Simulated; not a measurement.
Relaxed hypothetical PtSe2 (2H-MoS2 type, space group P6_3/mmc):

```xyz
6
Lattice="3.5709 0.0000 0.0000 -1.7854 3.0925 0.0000 0.0000 0.0000 10.9666" Properties=species:S:1:pos:R:3 pbc="T T T"
Pt     0.0000     2.0616     8.2250
Pt     1.7854     1.0308     2.7417
Se     0.0000     2.0616     1.2196
Se     1.7854     1.0308     6.7029
Se     1.7854     1.0308     9.7471
Se     0.0000     2.0616     4.2637
```

In each cell atom 3 (Se, nearest neighbour Pt at 2.563 Å; its periodic images, 3.6 Å or more away, move with it) moves by s·(0.697, -0.402, 0.594) (towards the nearest neighbour), the rest being held.

Level of theory: PBE-D3(BJ) (plane waves to 420 eV, PAW, scalar-relativistic). k mesh 12×12×4 (Γ-centred), Fermi-Dirac smearing 0.05 eV. The energy includes the smearing's −TS. With partly filled bands, energies and forces of such displacements shift with the k mesh and the smearing. PtSe2 is run without spin polarisation. PtSe2 was placed on the 2H-MoS2 prototype; in this space group it isn't among the measured cells at hand, so it is a hypothetical phase, unless it forms under other conditions; the measured ambient cells at hand have space group No. 164. PtSe2 was relaxed with its symmetry unable to fall. Spin-orbit coupling is left out, though Pt is heavy. The zero of ΔE is the undisplaced structure. The last digit holds for this mesh only.

```tsv
s (Å)	ΔE (meV/cell)
-0.260	72.1
-0.208	51.2
-0.156	32.2
-0.104	16.2
-0.052	4.6
0.000	0.0
0.052	5.5
0.104	25.1
0.156	63.3
0.208	125.6
0.260	withheld
```

Problem. Fit a polynomial form (powers 2, 3, 4) to the given rows and predict ΔE at s = 0.260.

Solution. Least squares on the 10 given rows: ΔE = (1866)·s² + (4129)·s³ + (4071)·s⁴, in meV/cell with s in Å; root-mean-square residual 0.13 meV/cell. At 0.260 the fit gives 217.3 meV/cell; the calculation gives 218.8 meV/cell, so the extrapolation is off by -1.5 (-0.7 %). The quadratic term alone would give 126.1 meV/cell.

(For displaced atoms, the force is minus the slope of the energy, and its curvature is a force constant, which sets phonon frequencies.)
